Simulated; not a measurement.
Na4IrO4 in space group I4/m (No. 87; Na on 8h, Ir on 2a, O on 8h) at seven volumes, PBEsol (plane waves, PAW), shape and atoms relaxed at each. One row is withheld.

```json
[
 {"V (Å³/atom)": "12.084", "P (GPa)": "6.15", "gap on the k-mesh (eV)": "0.31"},
 {"V (Å³/atom)": "12.482", "P (GPa)": "3.65", "gap on the k-mesh (eV)": "0.34"},
 {"V (Å³/atom)": "12.880", "P (GPa)": "?", "gap on the k-mesh (eV)": "?"},
 {"V (Å³/atom)": "13.279", "P (GPa)": "0.00", "gap on the k-mesh (eV)": "0.39"},
 {"V (Å³/atom)": "13.677", "P (GPa)": "-1.22", "gap on the k-mesh (eV)": "0.41"},
 {"V (Å³/atom)": "14.075", "P (GPa)": "-2.04", "gap on the k-mesh (eV)": "0.43"},
 {"V (Å³/atom)": "14.474", "P (GPa)": "-2.51", "gap on the k-mesh (eV)": "0.45"}
]
```

### Question
Fit the shown pressures and predict the withheld one.

### Answer
P = (3/2)B₀(x^(7/2) − x^(5/2))[1 + (3/4)(B′ − 4)(x − 1)] with x = (V₀/V)^(2/3). Least squares on the six rows gives V₀ = 13.276 Å³/atom, B₀ = 44.3 GPa, B′ = 8.80. At V = 12.880, x = 1.0204 and P = 1.53 GPa. The run itself gave 1.61 GPa.

### Question
Do the same for the gap.

### Answer
A parabola in y = ln(V/V₀) gives E_g = 0.39 + (0.8)y + (-1)y² eV; at y = -0.0303 that is 0.37 eV. The run gave 0.37 eV.

The first step of the workflow began from a Materials Project structure, measured or hypothetical; the Crystallography Open Database copy checked does not list it. Its standing as an ambient phase is unchecked. The cell was relaxed with PBEsol under the symmetry of its start, as lowered by the spin order; its stability against distortions is not shown here. Spin order of the final state: antiferromagnetic, chosen from 5 collinear starts compared on coarse meshes (ties went to the first, and starts can fall back to one state), not a proven ground state. No Hubbard U is applied. Scalar-relativistic: spin–orbit coupling is off unless named, which matters more the heavier the elements.

Potentials: the later of the program's two PAW sets.
